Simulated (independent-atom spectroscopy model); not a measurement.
## Ion backscattering of La₂Nb₂N₂O₅

Material: La₂Nb₂N₂O₅, density 6.163 g/cm³ (from a DFT-relaxed cell). Simulated ion backscattering from a thin film (Rutherford cross sections with L'Ecuyer screening, mean atomic weights, no energy loss or resonances); ideal resolution, and atoms about as light as the ion give no peak.

Input settings:

```yaml
task: "rbs"
elements: ["La", "Nb", "N", "O"]
counts: [2, 2, 2, 5]
density: 6.163   # g/cm^3
ion: "Li"
ion_energy: 2.0   # MeV
scattering_angle: 150   # deg
```

Conditions: 2 MeV ⁷Li ions, scattering angle 150°.

| energy (keV) | assignment | relative intensity | kinematic factor | cross section (b/sr) |
| --- | --- | --- | --- | --- |
| 253 | N | 0.92 | 0.1267 | 0.0983 |
| 343 | O | 3.4 | 0.1716 | 0.147 |
| 1508 | Nb | 51.8 | 0.7540 | 5.51 |
| 1656 | La | 100.0 | 0.8281 | 10.7 |

Question: How do the shares of the listed intensity compare with the atomic fractions?

Answer: La: 64.1 % of the intensity, 18.2 % of the atoms; Nb: 33.1 % of the intensity, 18.2 % of the atoms; O: 2.2 % of the intensity, 45.5 % of the atoms; N: 0.6 % of the intensity, 18.2 % of the atoms. The Rutherford cross section grows roughly as Z².
